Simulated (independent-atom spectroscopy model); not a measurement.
X-ray reflectivity of WS₂ / Al / GaAs / WO₃ / GaN

Model calculation of the specular X-ray reflectivity by Parratt recursion with Névot-Croce roughness and Henke factors; no beam divergence or background; θ is the grazing angle of incidence, not 2θ. Photon energy 8047.8 eV; layers from the top.

```
layer  density (g/cm³)  thickness (nm)  roughness of its top (nm)
  WS₂             6.44            52.6                       0.72
   Al             2.52            10.4                       0.35
 GaAs             4.91            11.9                       0.63
  WO₃             6.71            1.75                       0.58
  GaN             6.15       substrate                       0.23
```

(θ (°), log₁₀ R): (0.060, -0.01), (0.070, -0.01), (0.080, -0.01), (0.090, -0.02), (0.100, -0.02), (0.110, -0.02), (0.120, -0.02), (0.130, -0.03), (0.140, -0.03), (0.150, -0.03), (0.160, -0.03), (0.170, -0.04), (0.180, -0.04), (0.190, -0.04), (0.200, -0.05), (0.210, -0.05), (0.220, -0.05), (0.230, -0.06), (0.240, -0.06), (0.250, -0.07), (0.260, -0.07), (0.270, -0.08), (0.280, -0.09), (0.290, -0.11), (0.300, -0.12), (0.310, -0.15), (0.320, -0.19), (0.330, -0.28), (0.340, -0.44), (0.350, -0.57), (0.360, -0.67), (0.370, -0.96), (0.380, -0.97), (0.390, -0.87), (0.400, -1.03), (0.410, -1.43), (0.420, -1.40), (0.430, -1.21), (0.440, -1.26), (0.450, -1.48), (0.460, -1.63), (0.470, -1.63), (0.480, -1.68), (0.490, -1.77), (0.500, -1.72), (0.510, -1.63), (0.520, -1.67), (0.530, -1.92), (0.540, -2.37), (0.550, -2.24), (0.560, -1.87), (0.570, -1.75), (0.580, -1.83), (0.590, -2.11), (0.600, -2.63), (0.610, -2.69), (0.620, -2.28), (0.630, -2.08), (0.640, -2.03), (0.650, -2.12)

The reflectivity stays below one half from 0.34° on. Away from its ends the grid shows 5 minima deeper than 0.02 in log₁₀ R, and log₁₀ R is -2.1 at 0.65°.
